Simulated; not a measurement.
Ag$_{2}$O:
```yaml
crystal:
  lattice:
    - [4.75658, 0.00000, 0.00000]
    - [0.00000, 4.75658, 0.00000]
    - [0.00000, 0.00000, 4.75658]
  atoms:
    - { symbol: Ag, position: [0.75000, 0.75000, 0.75000] }
    - { symbol: Ag, position: [0.75000, 0.25000, 0.25000] }
    - { symbol: Ag, position: [0.25000, 0.25000, 0.75000] }
    - { symbol: Ag, position: [0.25000, 0.75000, 0.25000] }
    - { symbol: O, position: [0.00000, 0.00000, 0.00000] }
    - { symbol: O, position: [0.50000, 0.50000, 0.50000] }
```

Relaxed with r²SCAN.

Problem. Give the Bader charges and basin volumes of the independent atoms, r²SCAN (plane waves, PAW).

Solution. 

```tsv
atom	Bader charge (e)	Bader volume (Å³)
Ag1	+0.51	21.2
O5	-1.02	11.5
```

Space group Pn-3m. The r²SCAN relaxation kept the symmetry of its start. No spin polarisation was allowed.

Potentials: the later of the program's two PAW sets.
